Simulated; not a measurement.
YbO:
```xyz
2
Lattice="0.0000 2.3854 2.3854 2.3854 0.0000 2.3854 2.3854 2.3854 0.0000" Properties=species:S:1:pos:R:3 pbc="T T T"
Yb     0.0000     0.0000     0.0000
O      2.3854     2.3854     2.3854
```

Relaxed with r²SCAN.

Task: Map the valence electron density (e/Å³), cut off at 6 on the plane through (0.000, 0.000, 0.000) spanned by u = [1, 0, 0] and v = [0, 1, -1] in lattice vectors, from plane-wave PAW r²SCAN.

Result: x is the fraction of u, y of v (the angle between them is 90°; rows are the nearest grid lines); atoms in the plane: Yb at (0.00, 0.00), O at (0.50, 0.50).
```
|999930000000039999|
|999920000000029999|
|999510000000015999|
|995200000000002599|
|321000000000000123|
|000000011110000000|
|000000134431000000|
|000001369963100000|
|000001499994100000|
|000001499994100000|
|000001369963100000|
|000000134431000000|
|000000011110000000|
|321000000000000123|
|995200000000002599|
|999510000000015999|
|999920000000029999|
|999930000000039999|
```
Scale: ten equal steps from 0.095 (start of '0') to 6.00 (end of '9'), in the order '0123456789'; x runs from 0.000 to 1.00, y from 0.000 (bottom) to 1.00 (top).

The density is the valence pseudo-density with augmentation charge, so density and ELF within about 1 Å of a nucleus are not all-electron values.

Space group Fm-3m (rock salt). The workflow started from an entry of the Crystallography Open Database (COD). Whether it is the stable phase at ambient conditions was not checked. The r²SCAN relaxation kept the symmetry of its start; its stability against distortions is not shown here. The workflow began spin-polarised and lost its moments. That fits divalent Yb, whose 4f shell is full. The 4f shell is in the valence. No Hubbard U is applied. Scalar-relativistic: spin–orbit coupling is off unless named, which matters more the heavier the elements.

Potentials: the later of the program's two PAW sets.
